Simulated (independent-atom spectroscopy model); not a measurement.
Calculated for a thin film: kinematic factor at the mean atomic weight, Rutherford cross section in the laboratory frame with L'Ecuyer screening, area = atoms × cross section. Energy loss, isotope splitting and nuclear resonances are left out, resolution is ideal, and atoms about as light as the ion give no peak. Conditions: 2 MeV ⁴He ions, scattering angle 170°.

**Question.** Which composition gives this spectrum?

```tsv
energy (keV)	relative intensity
1557	9.1
1607	66.7
1819	100.0
```

In this model the signal per atom, relative to the largest, is 0.182 for the peak at 1557, 0.222 for the peak at 1607, 1.00 for the peak at 1819.

A. ErCuGe
B. Er₂CuGe₆
C. ErCu₂Ge₂
D. Er₄CuGe₈

**Answer.** B. Assignments: 1557 Cu, 1607 Ge, 1819 Er. Intensity over signal per atom gives Cu 9.1/0.182 ≈ 50, Ge 66.7/0.222 ≈ 300, Er 100.0/1.00 ≈ 100, in the ratio 1 : 6 : 2.
